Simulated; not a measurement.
MoS2:
```
CELL_PARAMETERS angstrom
      1.60927     0.92911     6.27577
     -1.60927     0.92911     6.27577
      0.00000    -1.85822     6.27577
ATOMIC_POSITIONS crystal
  Mo 0.00000 0.00000 0.00000
  S  0.25087 0.25087 0.25087
  S  0.74913 0.74913 0.74913
```

Relaxed with r²SCAN. Special points in fractions of this cell's reciprocal vectors: Γ (0.000, 0.000, 0.000); T (0.500, 0.500, 0.500); H2 (0.819, 0.181, 0.500); H0 (0.500, -0.181, 0.181); L (0.500, 0.000, 0.000); S0 (0.341, -0.341, 0.000); S2 (0.659, 0.000, 0.341); F (0.500, 0.000, 0.500).

List the band energies nearest the Fermi level at these points for r²SCAN (plane waves, PAW).

In eV from the Fermi level; about four levels below and three above (degenerate sets whole), none deeper than 8.9 eV; points with the same levels are listed once.

```
k                           below           above
--  -----------------------------  --------------
Γ         -1.05 -1.05 -0.42 -0.42  3.31 3.31 6.58
T   -1.05 -1.05 -0.51 -0.51 -0.16  3.41 3.41 6.48
H2        -5.51 -4.50 -4.01 -3.56  0.32 0.54 0.85
L         -4.44 -3.03 -1.94 -1.79  0.95 1.86 3.36
S0        -5.62 -4.38 -4.11 -3.59  0.35 0.68 0.70
F         -4.38 -3.05 -2.19 -1.96  0.95 1.69 3.72
```

Space group R-3m. The cell is a constructed one: a structure type filled with these elements; the Crystallography Open Database files this formula in space group No. 166, but the cells were not matched. It is not the phase usual at ambient conditions (space group No. 160, 194). Symmetry was held in the r²SCAN relaxation; whether a distortion lowers the energy is not shown. The run is not spin-polarised. A crystal of weakly bound layers computed without a dispersion correction: the cell and the soft elastic constants depend strongly on that. Spin–orbit coupling is left out wherever it is not named.

Potentials: the later of the program's two PAW sets.
